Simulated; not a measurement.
Unnamed-code input:

Unnamed-code input:
```yaml
crystal:
  lattice:
    - [3.6210794113, 0.0, 0.0]
    - [0.0, 3.6210794113, 0.0]
    - [0.0, 0.0, 7.9470855802]
  atoms:
    - { symbol: Hf, position: [0.0, 0.5, 0.7264125314] }
    - { symbol: Hf, position: [0.5, 0.0, 0.2735874686] }
    - { symbol: Ge, position: [0.5, 0.5, 0.0] }
    - { symbol: Ge, position: [0.0, 0.0, 0.0] }
    - { symbol: S, position: [0.0, 0.5, 0.3799923722] }
    - { symbol: S, position: [0.5, 0.0, 0.6200076278] }
kpoints:
  mp_grid: { grid: [11, 11, 5] }
  band_path:
    path:
      - [[0.0, 0.0, 0.0], [0.0, 0.5, 0.0], [0.5, 0.5, 0.0], [0.0, 0.0, 0.0], [0.0, 0.0, 0.5], [0.0, 0.5, 0.5], [0.5, 0.5, 0.5], [0.0, 0.0, 0.5]]  # Γ-X-M-Γ-Z-R-A-Z
      - [[0.0, 0.5, 0.0], [0.0, 0.5, 0.5]]  # X-R
      - [[0.5, 0.5, 0.0], [0.5, 0.5, 0.5]]  # M-A
    npoints: 12
hamiltonian:
  xc: r2scan
  pseudopotentials: { kind: paw }
scf:
  n_extra_bands: 12
  convergence: { dr2_threshold: 0.0000000001 }
  occupations: { method: gaussian, width: 0.05 }
checkpoint: { write: metal.run }
output:
  forces: true
  stress: true
  eigenvalues: true
  cutoff_correction: 700 eV
  dos:
    e_range: [-15.0, 12.0]
    de: 0.05
    nscf_kmesh: { grid: [17, 17, 8] }
    projected: { site_lists: { cell: [Ge, Hf, S] } }
```

Output (shortened):

```
Pseudopotentials: kind: paw
Pseudopotential: Hf, paw, valence charge 26
Pseudopotential: Ge, paw, valence charge 14
Pseudopotential: S, paw, valence charge 6
Functional definition: r2SCAN
Crystal: 6 atoms, lattice volume = 104.204 Å³
Basis set: ecut = 500 eV, 2677 PW (Γ), exchange–correlation on 108×108×240 points (64 copies of the dense FFT grid, shifted against one another)
Bands: 58, of which v1, the nominal top of the filled ones, is band 46 counted from 1 (45 counted from 0)
Symmetry: 16 space group operations
Space group: P4/nmm (ITA 129), of the structure as read, at distance tolerance 4.7e-5 Å
k-points: 63 of 605
PAW frozen core: Hf, regenerated for the run's functional
PAW frozen core: Ge, regenerated for the run's functional
PAW frozen core: S, regenerated for the run's functional
Initial wavefunctions: pseudopotential atomic-orbital guess
Eigensolver: davidson
Functional: x = r2scan, c = r2scan; τ floored in thin density (d = 2e-4 eV/Å³)
SCF iter   1: F=—  HF=-41890.580838 eV  |F-HF|=—  |Δ(HF+E_count)|=         —  Δρ=7.82e-3  dr2=3.98e-2  dr2_τ=8.78e-2  ethr=1.77e-3  ⟨swp⟩=5.8  Hψ=12459  notcnv=0  defer=4
all-band conjugate gradients solve this SCF's bands
preconditioner: auto → Kerker (q_TF=auto, 2.672 Å⁻¹)
SCF iter   2: F=—  HF=-41890.686738 eV  |F-HF|=—  |Δ(HF+E_count)|=   1.06e-1  Δρ=4.15e-3  dr2=1.90e-2  dr2_τ=2.01e-3  ethr=4.33e-5  ⟨swp⟩=2.0  Hψ=7579  notcnv=0  defer=296
SCF iter   3: F=—  HF=-41890.686488 eV  |F-HF|=—  |Δ(HF+E_count)|=   2.49e-4  Δρ=3.01e-3  dr2=9.70e-3  dr2_τ=3.45e-4  ethr=2.07e-5  ⟨swp⟩=2.0  Hψ=4437  notcnv=0  defer=296
SCF iter   4: F=—  HF=-41890.688429 eV  |F-HF|=—  |Δ(HF+E_count)|=   1.94e-3  Δρ=6.86e-4  dr2=1.11e-3  dr2_τ=3.11e-5  ethr=1.05e-5  ⟨swp⟩=2.0  Hψ=6057  notcnv=0  defer=296
SCF iter   5: F=—  HF=-41890.687984 eV  |F-HF|=—  |Δ(HF+E_count)|=   4.46e-4  Δρ=3.64e-4  dr2=2.44e-4  dr2_τ=5.75e-6  ethr=1.21e-6  ⟨swp⟩=2.0  Hψ=5754  notcnv=0  defer=296
SCF iter   6: F=—  HF=-41890.687999 eV  |F-HF|=—  |Δ(HF+E_count)|=   1.52e-5  Δρ=1.46e-4  dr2=7.54e-5  dr2_τ=3.68e-6  ethr=2.66e-7  ⟨swp⟩=2.0  Hψ=4995  notcnv=0  defer=296
SCF iter   7: F=—  HF=-41890.687989 eV  |F-HF|=—  |Δ(HF+E_count)|=   9.72e-6  Δρ=5.25e-5  dr2=6.62e-6  dr2_τ=9.76e-8  ethr=8.19e-8  ⟨swp⟩=2.0  Hψ=3917  notcnv=0  defer=296
SCF iter   8: F=—  HF=-41890.687988 eV  |F-HF|=—  |Δ(HF+E_count)|=   1.11e-6  Δρ=1.47e-5  dr2=3.98e-7  dr2_τ=8.59e-9  ethr=7.20e-9  ⟨swp⟩=2.0  Hψ=6252  notcnv=0  defer=296
SCF iter  13: F=-41890.687988 eV  HF=-41890.687988 eV  |F-HF|=7.28e-12  |Δ(HF+E_count)|=  1.24e-10  Δρ=1.13e-7  dr2=1.80e-11  dr2_τ=4.36e-13  ethr=1.00e-12  ⟨swp⟩=8.6  Hψ=15117  notcnv=0
SCF 1 converged in 13 iterations: F = -41890.687988 eV  dr2 = 1.80e-11
NSCF: frozen V_eff on 111 k-points
NSCF: frozen V_eff on 225 k-points
SCF converged after 13 iterations
Free energy (F): -41890.687988 eV
Harris-Foulkes:  -41890.687988 eV  (|F-HF|=7.28e-12)
Internal energy: -41890.686477 eV  (E = F + TS)
E sigma→0 (E₀):  -41890.687232 eV
Entropy (-TS):   -0.001511 eV (-0.252 meV/atom)
Estimated correction to a cutoff of 700 eV: -0.006141 eV
Fermi energy:    16.299526 eV
--- Per-component energies (eV) ---
  E_band       = -225.674458
  E_kinetic    = 1286.281267
  E_local      = -16355.906281  (includes V_loc(G=0)·N_el)
  E_nonlocal   = -1601.610434
  E_hartree    = 7563.282391
  E_xc         = -892.012330
  E_vxc        = -915.688566  (∫ρ·V_xc dr)
  E_paw        = -19187.805112  (= ΣΔE_a)
  E_vpaw       = 2189.851413  (= ΣTr[D̂ρ^β])
  E_aug_tail   = 0.000029  (compensation charges beyond the density's cutoff)
  E_vtau       = 44.833141  (kinetic-family band-sum trace: ∫τ·v_τ [+ j·A + Jᵃ·Aᵃ] dr)
  E_ewald      = -12701.167986
  E_core_change = -1.748021  (= ΣΔE_core)
  E_smearing   = -0.001511  (= −TS)
  E_closure    =  0.000000  (closes the sum)
  Σ components = -41890.687988   (vs F -41890.687988, Δ=0.00e0)
  [band-id]    e_kinetic+e_local+e_nonlocal+2·e_hartree+e_vxc+e_vpaw+e_augmentation_tail+e_vtau = -225.674648   (vs E_band -225.674458, Δ=-1.90e-4)
--- Forces (eV/Å), atoms counted from 1 ---
  atom   1  Hf     0.00000000     0.00000000     0.00160144
  atom   2  Hf     0.00000000     0.00000000    -0.00160144
  atom   3  Ge     0.00000000     0.00000000     0.00000000
  atom   4  Ge     0.00000000     0.00000000     0.00000000
  atom   5  S      0.00000000     0.00000000    -0.00021065
  atom   6  S      0.00000000     0.00000000     0.00021065
  max |Σ_I F_I| component: 1.90e-19 eV/Å
--- Stress (GPa, compression-positive) ---
       -0.003884       0.000000       0.000000
        0.000000      -0.003884       0.000000
        0.000000       0.000000       0.012388
  P = ⅓ Tr σ = 0.0015 GPa (0.015 kbar)
  The stress holds the Pulay correction. Without it, at fixed plane waves, as pw.x and ABINIT print it: P = -0.0332 GPa
  The stress includes an estimate of the error left by incomplete SCF convergence (largest component 0.0000 GPa).
--- Band table (eV; the first three rows and the last of 63) ---
  k-point 0: bands = ["-48.7294", "-48.7290", "-16.7405", "-16.7072", "-16.7007", "-16.7007", "-16.6975", "-16.6975", "-9.3850", "-9.2505", "-9.1164", "-9.0818", "-9.0818", "-8.9698", "-8.9557", "-8.9557", "-8.9083", "-8.8482", "0.0366", "1.6304", "2.8100", "2.8100", "2.8107", "2.8107", "2.8291", "2.8322", "2.8325", "2.8366", "2.8380", "2.8424", "2.8424", "2.8473", "2.8473", "2.8772", "2.9436", "9.9443", "9.9954", "11.5571", "11.5571", "12.1488", "13.1186", "13.1186", "13.5202", "13.5202", "13.8383", "14.6609", "16.1774", "16.9169", "17.6044", "17.7188", "17.7188", "17.8907", "18.9280", "20.4924", "20.5253", "20.5253", "21.3382", "21.8263"]
  k-point 1: bands = ["-48.7294", "-48.7291", "-16.7383", "-16.7095", "-16.7008", "-16.7008", "-16.6974", "-16.6974", "-9.3850", "-9.2506", "-9.1163", "-9.0818", "-9.0818", "-8.9698", "-8.9557", "-8.9557", "-8.9083", "-8.8482", "0.0732", "1.5418", "2.8101", "2.8101", "2.8107", "2.8107", "2.8217", "2.8294", "2.8319", "2.8366", "2.8380", "2.8392", "2.8429", "2.8429", "2.8468", "2.8468", "3.0430", "9.4506", "10.7477", "11.5610", "11.5610", "12.1790", "13.1057", "13.1057", "13.5230", "13.5230", "13.7236", "14.1147", "16.3720", "17.1203", "17.6150", "17.7834", "17.7834", "17.8784", "19.0321", "20.3864", "20.3864", "20.4267", "21.0912", "21.2965"]
  k-point 2: bands = ["-48.7294", "-48.7291", "-16.7337", "-16.7141", "-16.7011", "-16.7011", "-16.6971", "-16.6971", "-9.3850", "-9.2506", "-9.1163", "-9.0818", "-9.0818", "-8.9698", "-8.9557", "-8.9557", "-8.9083", "-8.8482", "0.1398", "1.3993", "2.7998", "2.8102", "2.8102", "2.8105", "2.8105", "2.8302", "2.8312", "2.8357", "2.8366", "2.8379", "2.8441", "2.8441", "2.8456", "2.8456", "3.1423", "9.1899", "11.5674", "11.5674", "11.7689", "12.2340", "12.9708", "13.0849", "13.0849", "13.5276", "13.5276", "13.5509", "16.6960", "17.5894", "17.6345", "17.8560", "17.8977", "17.8977", "18.9204", "20.1656", "20.1656", "20.3571", "20.4795", "20.6501"]
  k-point 62: bands = ["-48.7225", "-48.7225", "-16.8096", "-16.8091", "-16.8058", "-16.8053", "-16.6951", "-16.6947", "-9.2344", "-9.2253", "-9.1002", "-9.0977", "-9.0852", "-9.0794", "-8.9463", "-8.9437", "-8.9109", "-8.9051", "1.6369", "1.6730", "2.8177", "2.8179", "2.8180", "2.8182", "2.8320", "2.8321", "2.8362", "2.8364", "2.8397", "2.8401", "2.8465", "2.8466", "2.8841", "2.8880", "7.0898", "7.5393", "9.0422", "9.2843", "9.6047", "9.7746", "11.6823", "11.8473", "11.9760", "12.0593", "13.3647", "13.4671", "18.0556", "18.0974", "18.9759", "19.3642", "19.3768", "19.7212", "19.8276", "19.9072", "21.0181", "21.0935", "23.0266", "23.2167"]
  band table: 58 of 58 bands, residual norms ≤ 1.0e-3 eV
```

Cost: very roughly 2.9 core-minutes on shared cores.

The first step of the workflow began from a Materials Project structure, measured or hypothetical; the Crystallography Open Database files this formula in space group No. 129, but the cells were not matched. Its standing as an ambient phase is unchecked. Symmetry was held in the r²SCAN relaxation; whether a distortion lowers the energy is not shown. The run is not spin-polarised. Scalar-relativistic: spin–orbit coupling is off unless named, which matters more the heavier the elements.

Potentials: the later of the program's two PAW sets.

The unnamed code is a plane-wave DFT program.
